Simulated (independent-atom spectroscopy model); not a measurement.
Model calculation of the angle-resolved photoelectron peak ratio of a uniform film on a substrate, with effective attenuation lengths from TPP-2M inelastic mean free paths (nominal band gaps) corrected for elastic scattering by the single-scattering albedo, Dirac-Hartree-Slater cross sections, magic-angle geometry in the dipole approximation. Angles are from the surface normal. Film WO₃ (6.98 g/cm³) on SiC (3.21 g/cm³), photon energy 1486.7 eV, peaks W 4d5/2 (film) and C 1s (substrate).

Attenuation lengths: 1.78 nm for the film peak in the film, 1.74 nm for the substrate peak in the film and 2.32 nm in the substrate.

Q: The model is R = R∞·[1 − exp(−d/(L_f cos θ))]/exp(−d/(L_s cos θ)), with L_f and L_s the lengths of the film and substrate peaks in the film, and R∞ = 2.812 the ratio of the two bulk signals. How thick is the film?

| emission angle (°) | film/substrate ratio |
| --- | --- |
| 0 | 2.09 |
| 10 | 2.13 |
| 20 | 2.27 |
| 30 | 2.53 |
| 40 | 3.01 |
| 45 | 3.37 |
| 50 | 3.89 |
| 55 | 4.64 |

A: d = 0.98 nm. At normal emission 1 − exp(−d/L_f) = 0.423 and exp(−d/L_s) = 0.569, which gives R ≈ 2.09.
